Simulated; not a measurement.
Input:

Nb$_{2}$O$_{5}$:
```
Nb2O5
1.0
    6.39345     2.44321     0.00000
   -6.39345     2.44321     0.00000
   -1.37614     0.00000     5.37844
Nb O
4 10
Cartesian
 -2.13599   1.17975   1.31965
  0.75985   3.70668   4.05879
  1.44792   1.17975   1.36957
 -2.82406   3.70668   4.00887
 -3.94032   2.09931   0.68850
  2.56418   2.78712   4.68994
  3.25225   2.09931   2.00072
 -4.62839   2.78712   3.37772
 -1.03211   4.36955   4.03383
 -0.34404   0.51688   1.34461
  0.07167   2.18913   5.25286
 -1.44781   2.69730   0.12557
 -2.13589   2.18913   2.81479
  0.75974   2.69730   2.56365
```

This is the PBEsol-relaxed structure. Cartesian axes are those of the cell as given.

### Question
All from PBEsol (plane waves, PAW), unless another level is named. Predict the electron effective mass.

### Answer
0.58, 2.3, 3.0 mₑ (principal values).

### Question
Next, the smallest direct gap on the standard path?

### Answer
2.76 eV.

### Question
Next, the formation energy from the elements (no fitted shifts)?

### Answer
-2.66 eV/atom.

### Question
What about the conduction-band minimum?

### Answer
off the standard path, at k = (0.375, -0.375, -0.359) in fractions of the reciprocal vectors.

### Question
Predict the valence-band maximum.

### Answer
off the standard path, at k = (-0.094, 0.094, 0.052) in fractions of the reciprocal vectors.

Space group C2/c. The first step of the workflow began from a Materials Project structure, measured or hypothetical; the Crystallography Open Database files this formula in space group No. 15, but the cells were not matched. Whether it is the stable phase at ambient conditions was not checked. The cell was relaxed with PBEsol under the symmetry of its start; whether a distortion lowers the energy is not shown. No spin polarisation was allowed. The references are the lowest solids computed at this level, not always the standard phases (solids in place of the gases). Scalar-relativistic: spin–orbit coupling is off unless named, which matters more the heavier the elements.

Potentials: the later of the program's two PAW sets.
